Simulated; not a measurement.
Cr$_{2}$CF$_{2}$:
```
CELL_PARAMETERS angstrom
      3.03911     0.00000     0.00000
     -1.51956     2.63195     0.00000
      0.00000     0.00000    35.00000
ATOMIC_POSITIONS crystal
  F  0.33333 0.66667 0.43682
  Cr 0.66667 0.33333 0.47124
  C  0.00000 0.00000 0.50000
  Cr 0.33333 0.66667 0.52876
  F  0.66667 0.33333 0.56318
```
The run is spin-polarised; directions of the spins, atom by atom: 0 ↓ 0 ↑ 0.
Free-standing layer in the xy plane with vacuum along z and no interaction between images.

Relaxed with PBE.

Task: Tabulate the total density of states from PBE in a plane-wave PAW code.

Result: States/eV per cell of 5 atoms, means over 0.25 eV bins, energy of the bin centre from the valence-band maximum.

```
E (eV)  total
------  -----
-7.87    0.00
-7.62    0.00
-7.37    0.00
-7.12    0.06
-6.87    1.29
-6.62    2.23
-6.37    3.33
-6.12    7.89
-5.87    7.43
-5.62    6.90
-5.37   11.65
-5.12    5.95
-4.87    1.27
-4.62    0.00
-4.37    0.56
-4.12    3.39
-3.87    4.03
-3.62    2.57
-3.37    2.76
-3.12    3.57
-2.87    7.01
-2.62    0.11
-2.37    0.00
-2.12    0.00
-1.87    0.00
-1.62    1.16
-1.37    1.99
-1.12    3.73
-0.87    2.62
-0.62    2.11
-0.37    3.51
-0.12    8.88
0.13     0.00
0.38     0.00
0.63     0.00
0.88     0.00
1.13     2.25
1.38     4.10
1.63     6.31
1.88     6.04
2.13     4.32
2.38     3.71
2.63     5.73
2.88     1.04
3.13     4.00
3.38     2.49
3.63     0.00
3.88     0.95
4.13     3.40
4.38     0.95
4.63     2.63
4.88     2.16
5.13     2.52
5.38     1.47
5.63     1.22
5.88     1.35
```

Space group P-3m1 (M2XT2 MXene (fcc sites)-type). The layer was typed in or built on a layer type; whether it exists free-standing was not checked. The PBE relaxation kept the symmetry of its start, as lowered by the spin order; whether a distortion lowers the energy is not shown. Spin order of the final state: antiferromagnetic, chosen from 4 collinear starts compared on coarse meshes (ties went to the first, and starts can fall back to one state), not a proven ground state. No Hubbard U is applied.

Potentials: the later of the program's two PAW sets.
